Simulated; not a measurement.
**Calculated ³³S nuclear quadrupole resonance for Ca₂SnS₄**

Cell: a computed structure from the Materials Project (it need not be an observed phase), atoms as given.

Space group Fd-3m:1 (No. 227); a = 11.2946 Å.

| site | Wyckoff | site symmetry | x | y | z |
| --- | --- | --- | --- | --- | --- |
| Ca | 16d | .-3m | 0.3750 | 0.1250 | 0.8750 |
| Sn | 8a | -43m | 0.5000 | 0.5000 | 0.0000 |
| S | 32e | .3m | 0.6251 | 0.3749 | 0.1251 |

One atom of each set is listed; the run and its k-mesh use a cell of 14 atoms with edges of 7.99, 7.99, 7.99 Å.

Level of theory: DFT, r2SCAN, plane waves and PAW (field gradients read without the response of the frozen cores, which leaves them typically 4 to 6 % off), scalar-relativistic, 500 eV cutoff, Γ-centred 5×5×5 k-points, Fermi–Dirac smearing 0.02 eV.

³³S: I = 3/2, Q = -69.40 mb (year-2017 value). Static lattice, zero field.

Q: At which frequencies do the ³³S NQR lines lie?

A: For I = 3/2 there is one line, ν = (|C_Q|/2)(1 + η²/3)^½.

| site | atoms | V_zz (10²¹ V/m²) | C_Q (MHz) | η | line frequencies (MHz) |
| --- | --- | --- | --- | --- | --- |
| S | 8 | 16.51 | -27.7 | 0.00 | 13.9 |

An axis of threefold or higher order runs through S, so V_zz lies along it and η is zero.

Without spin–orbit coupling (the program notes it for Sn) the gradients can shift by some per cent, and by up to a factor of two, as the program warns.

Hardware: 1 thread of AMD EPYC 9R45 (Zen 5) (x86_64; 16 cores open to the job, memory cap 3.0 GiB, no GPU), a shared host with a load of 0.4 a core. Wall time 16 s, CPU time 16 s, peak memory 1.7 GiB.
